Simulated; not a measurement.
BeGe2O:
```
BeGe2O
1.0
    1.79884     1.03856     5.64165
   -1.79884     1.03856     5.64165
    0.00000    -2.07712     5.64165
Be O Ge
1 1 2
Cartesian
  0.00000   0.00000  16.46809
  0.00000   0.00000  14.88777
  0.00000   0.00000   8.85400
  0.00000   0.00000   6.33321
```

Relaxed with PBEsol. Special points in fractions of this cell's reciprocal vectors: Γ (0.000, 0.000, 0.000); T (0.500, 0.500, 0.500); H2 (0.811, 0.189, 0.500); H0 (0.500, -0.189, 0.189); L (0.500, 0.000, 0.000); S0 (0.345, -0.345, 0.000); S2 (0.655, 0.000, 0.345); F (0.500, 0.000, 0.500).

Problem. List the band energies nearest the Fermi level at these points for PBEsol with spin–orbit coupling (plane waves, PAW).

Solution. In eV from the Fermi level; about four levels below and three above (degenerate sets whole), none deeper than 8.9 eV; points with the same levels are listed once.

```
k                     below                above
--  -----------------------  -------------------
Γ   -4.83 -4.83 -2.37 -2.37  2.51 2.51 2.67 2.67
T   -5.56 -5.56 -0.48 -0.48  1.95 1.95 2.12 2.12
H2  -2.95 -2.89 -2.01 -1.97       0.62 0.62 1.99
L   -3.98 -3.98 -0.30 -0.30  0.34 0.34 2.07 2.07
S0  -2.96 -2.91 -2.09 -2.04       0.61 0.61 2.17
F   -2.33 -2.33 -1.04 -1.04  0.64 0.64 1.76 1.76
```

Space group R3m. The start of the workflow was typed in or built on a structure type; neither database checked (COD, Materials Project) lists it. Whether it is the stable phase at ambient conditions was not checked. The PBEsol relaxation kept the symmetry of its start; its stability against distortions is not shown here. The volume moved by 26 % from the start of the relaxation.

Potentials: the earlier of the program's two PAW sets. The files were generated under PBE; for other functionals the program regenerates the frozen cores, and for LDA and PBEsol the local potential too.
